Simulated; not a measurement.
# Ga₂BSb₃ and its competing phases

All numbers below come from an electronic-structure code, DFT PBE, scalar-relativistic, plane waves, PAW. All cells share a 420 eV cutoff and Γ-centred k meshes spaced at most about 0.3 Å⁻¹ (about 0.25 or finer for metals, 2π included). No spin polarisation.

The zero of energy is the elements' standard structures at the same level; no fitted shifts are applied.

All energies are static (0 K, no zero-point motion). Weakly bound directions are ill-defined at this level, which has no dispersion term (Ga2BSb3 P4/mmm). Spin–orbit coupling, which can matter for Sb, is left out.

The competitors are the elements and 3 reference phases of this chemical system (from databases or known types: Ga3Sb, GaSb, GaSb3), relaxed at the same level; other known phases may be missing.

The candidate was reached from: random cell.

```yaml
crystal:
  lattice:
    - [3.17831, 0.00000, 0.00000]
    - [0.00000, 3.17831, 0.00000]
    - [0.00000, 0.00000, 15.03271]
  atoms:
    - { symbol: Ga, position: [0.50000, 0.50000, 0.84704] }
    - { symbol: Ga, position: [0.50000, 0.50000, 0.15296] }
    - { symbol: B, position: [0.00000, 0.00000, 0.50000] }
    - { symbol: Sb, position: [0.00000, 0.00000, 0.00000] }
    - { symbol: Sb, position: [0.00000, 0.00000, 0.35587] }
    - { symbol: Sb, position: [0.00000, 0.00000, 0.64413] }
```

Question: Where does it stand against these competitors?

Answer: Not stable. Its formation energy is 0.553 eV/atom. The lowest competing mixture at this composition is this:

```csv
phase,space group,source,share of atoms,ΔE_f (eV/atom)
B,-,element,0.1667,0.000
Sb,-,element,0.1667,-0.0015
GaSb,F-43m (No. 216),Materials Project,0.6667,-0.166
```

The lowest database cell of Sb (-0.0015) lies slightly below the reference, hence the non-zero entry.

The mixture lies at -0.111 eV/atom, and the candidate lies 0.66 eV/atom above it. The candidate matches no cell in the subsets of the Crystallography Open Database and the Materials Project at hand. A phase this far over the hull is unlikely to be made.
